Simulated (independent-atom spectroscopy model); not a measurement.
Calculated: refractive index n = 1 − δ + i β from Henke atomic scattering factors, independent atoms; the tables cover 30 eV to 30 keV.

The intended calculation: Mn₃GeC, density 7.094 g/cm³, photon energy 5414.7 eV.

Question: The run returned δ = 4.345e-02 and β = 1.549e-03. What was wrong with the input?

Answer: The density was typed in kg/m³, 1000 times too large, and δ and β scale with it. The sound input gives δ = 4.345e-05 and β = 1.549e-06. The typed input was:

```yaml
formula: Mn3GeC
density: 7094   # g/cm3
photon_energy: 5414.7   # eV
```
